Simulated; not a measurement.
Given:

RbAu:
```
RbAu
1.0
    4.09622     0.00000     0.00000
    0.00000     4.09622     0.00000
    0.00000     0.00000     4.09622
Rb Au
1 1
Direct
  0.50000   0.50000   0.50000
  0.00000   0.00000   0.00000
```

This is the r²SCAN-relaxed structure.

All from r²SCAN in a plane-wave PAW code, unless another level is named. Estimate the gap with spin–orbit coupling.

0.49 eV.

What about the formation energy from the elements (no fitted shifts)?

-0.30 eV/atom.

Next, the hole effective mass with spin–orbit coupling?

0.18 mₑ (isotropic).

Space group Pm-3m (CsCl type). The first step of the workflow began from a Materials Project structure, measured or hypothetical; the Crystallography Open Database files this formula in space group No. 221, but the cells were not matched. Whether it is the stable phase at ambient conditions was not checked. The r²SCAN relaxation kept the symmetry of its start; its stability against distortions is not shown here. The references are the lowest solids computed at this level, not always the standard phases. Scalar-relativistic: spin–orbit coupling is off unless named, which matters more the heavier the elements.

Potentials: the later of the program's two PAW sets.
